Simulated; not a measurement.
Sn, P-4m2 layer, relaxed and computed with two functionals (plane waves, PAW).

| functional | a (Å) | thickness (Å) |
|---|---|---|
| PBE | … | … |
| r²SCAN+D4 | 6.631 | 0.51 |

Question: Some entries are withheld; supply them.

Answer: 
- PBE, a (Å): 6.804
- PBE, thickness (Å): 0.60

All cells were relaxed under the symmetry of their starts (and spin orders); stability against distortions was not tested throughout. Scalar-relativistic: spin–orbit coupling is off unless named, which matters more the heavier the elements. Constructed layers (a layer type filled with these elements): Sn, P-4m2 layer; Sn, P-4m2 layer.

Potentials: the later of the program's two PAW sets.

The program is a plane-wave DFT code.
